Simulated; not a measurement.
## Calculated with an electronic-structure code: NiIr5Pd2, settings compared

Run with:

```bash
dft run input.yaml --threads 1 --pin off --max-ram 2560MiB --backend cpu --events-out ev --progress --plain --runs-dir out
```

input.yaml:

```yaml
crystal:
  lattice:
    - [7.611848, -0.022429, 0.026726]
    - [-0.011214, 3.784538, 0.012068]
    - [0.013363, 0.012068, 3.799274]
  atoms:
    - { symbol: Ni, position: [0.999395, 0.434765, 0.471856] }
    - { symbol: Ir, position: [0.499566, 0.55448, 0.545715] }
    - { symbol: Ir, position: [0.29589, 0.025832, 0.505945] }
    - { symbol: Ir, position: [0.751996, 0.948394, 0.510137] }
    - { symbol: Ir, position: [0.279722, 0.480765, 0.991841] }
    - { symbol: Ir, position: [0.762784, 0.422376, 0.878204] }
    - { symbol: Pd, position: [0.973198, 0.983133, 0.972099] }
    - { symbol: Pd, position: [0.521972, 0.132157, 0.003399] }
kpoints:
  mp_grid: { grid: [3, 5, 5], shift: [0.0, 0.0, 0.0] }
magnetization:
  spin_polarized: false
scf:
  occupations: { method: tetrahedron }
hamiltonian:
  pseudopotentials: { kind: paw }
  xc: r2scan
basis:
  ecutwfc: 500
output:
  forces: true
  stress: true
  eigenvalues: true
```

Origin of the cell: a cell with a point defect, so it need not be a known compound.

Output of this run (shortened):

```
Warning: output.forces, output.stress, relax.cell or npt_langevin: where a Kohn–Sham band that disperses or a degenerate level is filled in part under the method tetrahedron, the forces or th […]
band count auto-derived: 85 (N_el = 139.0; filled up to band 70; 84 by the electrons, moments and atoms)
Pseudopotentials: kind: paw
Pseudopotential: Ni, paw, valence charge 18, recommended cutoff 500 eV (meta_gga), Ni.paw
Pseudopotential: Ir, paw, valence charge 17, recommended cutoff 500 eV (meta_gga), Ir.paw
Pseudopotential: Pd, paw, valence charge 18, recommended cutoff 500 eV (meta_gga), Pd.paw
Functional definition: r2SCAN
  exchange = r2scan_x(k0 = k0, k1 = k1, a1 = a1)
  correlation = r2scan_c
Crystal: 8 atoms, lattice volume = 109.444 Å³
Basis set: ecut = 500 eV, 2773 PW (Γ), exchange–correlation on 240×120×120 points (64 copies of the dense FFT grid, shifted against one another)
[… 13 lines left out …]
Initial density: superposition of atomic densities (neutral atoms: chi_scale 0, normalization atom), corrected by the library's trained network
Functional: x = r2scan, c = r2scan; τ floored in thin density (d = 2e-4 eV/Å³)
SCF iter   1: F=—  HF=-79551.452606 eV  Δρ=2.08e-2  dr2=3.88e-1  dr2_τ=4.17e-1  defer=147
SCF iter   2: F=—  HF=-79551.709396 eV  Δρ=2.70e-2  dr2=8.13e-1  dr2_τ=2.08e-2  defer=266
SCF iter   3: F=—  HF=-79551.714705 eV  Δρ=2.82e-2  dr2=7.20e-1  dr2_τ=1.17e-2  defer=266
SCF iter   4: F=—  HF=-79551.690685 eV  Δρ=1.21e-2  dr2=1.28e-1  dr2_τ=4.63e-3  defer=265
SCF iter   5: F=—  HF=-79551.688742 eV  Δρ=2.44e-3  dr2=5.07e-3  dr2_τ=4.71e-4  defer=265
[… 4 lines left out …]
SCF iter  10: F=—  HF=-79551.689566 eV  Δρ=2.18e-4  dr2=5.08e-5  dr2_τ=5.34e-7  defer=265
SCF iter  11: F=—  HF=-79551.689557 eV  Δρ=9.36e-5  dr2=8.52e-6  dr2_τ=2.25e-7  defer=265
SCF iter  12: F=—  HF=-79551.689558 eV  Δρ=4.34e-5  dr2=1.87e-6  dr2_τ=2.28e-8  defer=265
SCF iter  13: F=—  HF=-79551.689559 eV  Δρ=2.65e-5  dr2=7.47e-7  dr2_τ=2.25e-8  defer=265
SCF iter  14: F=-79551.689560 eV  HF=-79551.689560 eV  Δρ=4.03e-6  dr2=1.83e-8  dr2_τ=2.52e-9
SCF 1 converged in 14 iterations: F = -79551.689560 eV  dr2 = 1.83e-8
SCF converged after 14 iterations
Stability not checked: this state was not tested for a lower state beside it, because cold or Methfessel-Paxton smearing, or corrected tetrahedra, fill the levels in a way that the test cannot read (fill_not_monotonic; […]
Free energy (F): -79551.689560 eV
Harris-Foulkes:  -79551.689560 eV  (|F-HF|=5.15e-9)
Internal energy: -79551.672061 eV  (E = F + TS)
E sigma→0 (E₀):  -79551.689560 eV
Entropy (-TS):   -0.017499 eV (-2.187 meV/atom)
Fermi energy:    23.955054 eV
--- Per-component energies (eV) ---
  E_band       = -1063.490133
  E_kinetic    = 4469.988921
  E_local      = -13357.308816  (includes V_loc(G=0)·N_el)
  E_nonlocal   = 1460.317462
  E_hartree    = 5475.857894
  E_xc         = -1686.470857
  E_vxc        = -2264.064639  (∫ρ·V_xc dr)
  E_paw        = -55447.812294  (= ΣΔE_a)
  E_vpaw       = -2471.319063  (= ΣTr[D̂ρ^β])
  E_aug_tail   = 0.000367  (compensation charges beyond the density's cutoff)
  E_vtau       = 147.175640  (kinetic-family band-sum trace: ∫τ·v_τ [+ j·A + Jᵃ·Aᵃ] dr)
  E_ewald      = -20463.456028
  E_core_change = -2.788709  (= ΣΔE_core)
  E_smearing   = -0.017499  (= −TS)
  Σ components = -79551.689560   (vs F -79551.689560, Δ=0.00e0)
--- Forces (eV/Å), atoms counted from 1 ---
[… 3 lines left out …]
  atom   4  Ir     1.038120    -1.460668    -5.808339
  atom   5  Ir    -7.393130     4.044362     2.108467
  atom   6  Ir     6.007867     8.860834     3.801128
  atom   7  Pd     5.566609    -2.732867     1.660566
  atom   8  Pd    -2.042402    -9.801797     4.651380
  max |Σ_I F_I| component: 4.86e-5 eV/Å
--- Stress (GPa, compression-positive) ---
       63.297014      -1.699556      -4.247412
       -1.699555      55.486310      -3.291385
       -4.247412      -3.291385      36.960968
  P = ⅓ Tr σ = 51.9148 GPa (519.148 kbar)
```

The same input was run again with these changes:

1. `crystal.symmetry` default → { detect: false }; `basis.ecutwfc` 500 → "29.4 Ry"
2. `scf.initial_density.chi_scale` default → 0.3
3. `kpoints.mp_grid.grid` [3, 5, 5] → [2, 4, 4]; `crystal.symmetry` default → { detect: false }; `basis.ecutrho_ratio` default → 8
4. `kpoints.mp_grid.grid` [3, 5, 5] → [0, 5, 5]; `scf.max_iter` default → 100

```tsv
run	end	SCF iterations	P (GPa)	max force component (eV/Å)	moment (μB)	ΔE(σ→0) (meV/atom)
base	converged	14	51.91	9.802	–	0
1	converged	14	51.95	9.808	–	6.91
2	converged	21	51.91	9.802	–	0.00
3	converged	14	52.18	9.775	–	14.78
4	input refused	0	–	–	–	–
```

Energies are compared only where functional, datasets, charge and starting cell are the same.

Not properties of the system: run 3 (too coarse or loose: `kpoints.mp_grid.grid` = [2, 4, 4]).

Caveats of the base run: forces and stress under tetrahedra may miss the slope of the energy; no spin polarisation, so a magnetic state may lie lower; no spin-orbit coupling, though heavy elements are present; the given cell is far from equilibrium, with atoms too close or a volume far off; the k mesh is coarse if the cell is a metal.

Run 1: the cutoff lies below the datasets' advice.

Time of the base run: 210 s of wall time on 1 CPU thread(s) of a shared host, from the program's own first density.
